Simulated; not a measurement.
Notes on a calculation: BiF3-type ThI₃

Level of theory: DFT, PBEsol, scalar-relativistic, no spin polarisation; plane waves to 420 eV with PAW datasets, Γ-centred 8×8×8 mesh, 0.05 eV Gaussian smearing; PAW files: the program's generated set soft_2.

This is a trial structure; measured cells of the compound in the Crystallography Open Database are in space group Cccm.

The first cell:

```xyz
4
Lattice="0.0000 3.8404 3.8404 3.8404 0.0000 3.8404 3.8404 3.8404 0.0000" Properties=species:S:1:pos:R:3 pbc="T T T"
Th    0.0000    0.0000    0.0000
I     3.8404    3.8404    3.8404
I     1.9202    1.9202    1.9202
I     5.7605    5.7605    5.7605
```

The first steps of the search for zero pressure:

| run | level | k-mesh | kind | V (Å³/atom) | P (GPa) | gap on the mesh (eV) |
| --- | --- | --- | --- | --- | --- | --- |
| 1 | PBEsol | 8×8×8 | fixed cell | 28.32 | 3.5 | metal |
| 2 | PBEsol | 8×8×8 | fixed cell | 28.98 | 1.9 | metal |

Question: At which volume does PBEsol reach zero pressure?

Answer: 29.93 Å³/atom, about 5.7 % over the start.

The steps that followed:

| run | level | k-mesh | kind | V (Å³/atom) | P (GPa) | E − E(final) (meV/atom) | gap on the mesh (eV) |
| --- | --- | --- | --- | --- | --- | --- | --- |
| 3 | PBEsol | 8×8×8 | fixed cell | 29.93 | 0.0 | 0.0 | metal |

Cell and atoms are those of this level's equilibrium.

The final structure (symmetry read at 0.01 Å). Symmetry: Fm-3m, No. 225, cubic system. Conventional cell: a = 7.824 Å, b = 7.824 Å, c = 7.824 Å, α = 90.00°, β = 90.00°, γ = 90.00°. Around Th (site symmetry m-3m) lie 8 I at 3.39 Å. Around I (site symmetry m-3m) lie 8 I at 3.39 Å. Around I (site symmetry -43m) lie 4 Th at 3.39 Å and 4 I at 3.39 Å. (Neighbours are counted to 15 % beyond the shortest distance.)

At the final geometry the gap, band path included, is zero (metallic). The equation of state gives B0 = 55 GPa and B0′ = 4.5. Against the elements' standard states, run alike and uncorrected, the formation energy is -0.67 eV/atom. 

**Reading the result.**

The calculation's cell holds 63 valence electrons, an odd number. Without magnetic order each band takes two, so one stays part-filled and the crystal must be a metal. (Only strong correlation, outside this picture, could make a Mott insulator of it.)

Spin–orbit coupling, which matters for such heavy elements, is left out. Spin polarisation wasn't tried.

Timing: 8 of the runs behind this (PBEsol single point; inputs of 4 atoms) took 1.8 to 8.6 s of wall time each (median 1.9 s), on 4 threads (processor not recorded). The program was a development build.
